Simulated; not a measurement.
A starting guess for Ge$_{2}$Mo:

```
CELL_PARAMETERS angstrom
      0.00000     4.20727     4.35150
      2.44280     0.00000     4.35150
      2.44280     4.20727     0.00000
ATOMIC_POSITIONS crystal
  Ge 0.66350 0.33650 0.66350
  Ge 0.33650 0.66350 0.33650
  Ge 0.58650 0.91350 0.58650
  Ge 0.91350 0.58650 0.91350
  Mo 0.00000 0.00000 0.00000
  Mo 0.25000 0.25000 0.25000
```

Q: What pressure and largest force component does PBEsol (plane waves, PAW) find here?

A: 0.6 GPa and 0.17 eV/Å.

Q: Cell and atoms are relaxed under the start's symmetry. What changes?

A: The volume shrinks by 0.0 % and the energy changes by -9 meV/atom; space group Fddd. Structure at the end of this first relaxation, on a coarse k-mesh:
```
CELL_PARAMETERS angstrom
      0.00000     4.21884     4.43457
      2.38973     0.00000     4.43457
      2.38973     4.21884     0.00000
ATOMIC_POSITIONS crystal
  Ge 0.66465 0.33535 0.66465
  Ge 0.33535 0.66465 0.33535
  Ge 0.58535 0.91465 0.58535
  Ge 0.91465 0.58535 0.91465
  Mo 0.00000 0.00000 0.00000
  Mo 0.25000 0.25000 0.25000
```

The cell is a constructed one: a structure type filled with these elements; neither database checked (COD, Materials Project) lists it. COD files the formula under space group No. 62. Whether it is the stable phase at ambient conditions was not checked. The PBEsol relaxation kept the symmetry of its start; whether a distortion lowers the energy is not shown. The run is not spin-polarised.

Potentials: the later of the program's two PAW sets.
